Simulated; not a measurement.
ZrN₄Si₂:
```xyz
7
Lattice="3.0359 0.0000 0.0000 -1.5180 2.6292 0.0000 0.0000 0.0000 40.0000" Properties=species:S:1:pos:R:3 pbc="T T F"
N      0.0000     1.7528    16.5628
Si     1.5180     0.8764    17.0271
N      1.5180     0.8764    18.7645
Zr     0.0000     0.0000    20.0000
N      0.0000     1.7528    21.2355
Si     0.0000     1.7528    22.9729
N      1.5180     0.8764    23.4372
```
The layer is periodic in x and y and isolated along z.

Relaxed with r²SCAN+D4. Special points in fractions of this cell's reciprocal vectors: Γ (0.000, 0.000, 0.000); M (0.500, 0.000, 0.000); K (0.333, 0.333, 0.000).

**Question.** List the band energies nearest the valence-band maximum at these points for r²SCAN+D4 (plane waves, PAW).

**Answer.** In eV from the valence-band maximum; about four levels below and three above (degenerate sets whole), none deeper than 8.9 eV; points with the same levels are listed once.

```
k                    below           above
-  -----------------------  --------------
Γ    -2.23 -1.28 0.00 0.00  3.26 3.92 3.92
M  -2.48 -1.35 -0.44 -0.41  1.38 4.16 4.68
K  -2.79 -1.23 -0.90 -0.90  4.81 4.81 5.04
```

Space group P-3m1 (MA2Z4 (octahedral core, outer Z over the far inner Z)-type). The layer was typed in or built on a layer type; whether it exists free-standing was not checked. The cell was relaxed with r²SCAN+D4 under the symmetry of its start; its stability against distortions is not shown here. No spin polarisation was allowed. Spin–orbit coupling is left out wherever it is not named.

Potentials: the later of the program's two PAW sets.
